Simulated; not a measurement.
BeSe (zinc blende, F-43m) at seven volumes, HSE06 (plane waves, PAW), scaled uniformly. One row is withheld.

| V (Å³/atom) | P (GPa) |
|---|---|
| 15.508 | 9.14 |
| 16.020 | ? |
| 16.531 | 2.62 |
| 17.042 | 0.01 |
| 17.553 | -2.25 |
| 18.065 | -4.21 |
| 18.576 | -5.90 |

Task: Fit the shown pressures and predict the withheld one.

Result: P = (3/2)B₀(x^(7/2) − x^(5/2))[1 + (3/4)(B′ − 4)(x − 1)] with x = (V₀/V)^(2/3). Least squares on the six rows gives V₀ = 17.044 Å³/atom, B₀ = 80.8 GPa, B′ = 3.82. At V = 16.020, x = 1.0422 and P = 5.64 GPa. The run itself gave 5.64 GPa.

The cell was relaxed first with PBEsol, from a generated rhombohedral guess, and then with HSE06. The volume moved by 26 % from that guess, nearly all of it in the PBEsol step.

Potentials: the later of the program's two PAW sets.
